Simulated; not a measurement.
Phonons of a relaxed structure of Hf by density-functional perturbation theory (low response-accuracy setting, no LO–TO term) at Γ and zone-boundary points with q components 0 or ½ of the primitive reciprocal vectors. Level of theory: PBEsol (plane waves to 420 eV, PAW, scalar-relativistic). Γ-centred k-mesh 14×14×4, Fermi–Dirac smearing 0.05 eV. The values are rounded to 5 cm⁻¹; in metals and narrow-gap cells they move by 10 % and more with mesh and smearing.

```
CELL_PARAMETERS angstrom
      3.15792     0.00000     0.00000
     -1.57896     2.73484     0.00000
      0.00000     0.00000    10.06772
ATOMIC_POSITIONS crystal
  Hf 0.00000 0.00000 0.00000
  Hf 0.00000 0.00000 0.50000
  Hf 0.33333 0.66667 0.25000
  Hf 0.66667 0.33333 0.75000
```

Space group P6₃/mmc (No. 194), AFLOW prototype A_hP4_194_ac (A3', as in La).

| q | wavenumbers (cm⁻¹; i marks imaginary) |
|---|---|
| Γ | 0 (×3), 45 (×2), 50 (×2), 65 (×2), 90, 100, 105 |
| M (½, 0, 0) | 55 (×2), 80, 85, 95, 100, 110 (×3), 115, 130, 135 |
| A (0, 0, ½) | 25 (×4), 60 (×6), 100 (×2) |
| L (½, 0, ½) | 70 (×2), 75 (×2), 100 (×4), 110 (×2), 125 (×2) |

### Question
What do these wavenumbers say about the structure?

### Answer
No instability shows at these points (nothing beyond 15i cm⁻¹, the threshold used here). Other wavevectors were not sampled, so this does not prove stability.

No spin polarisation in the result.

The cell whose phonons are given is a generated double-hcp stacking of Hf, made by placing Hf on the sites of that structure type. It is not the ordinary form of Hf, which is plain hcp: that has the same space group but a different stacking, with two atoms per cell instead of four.
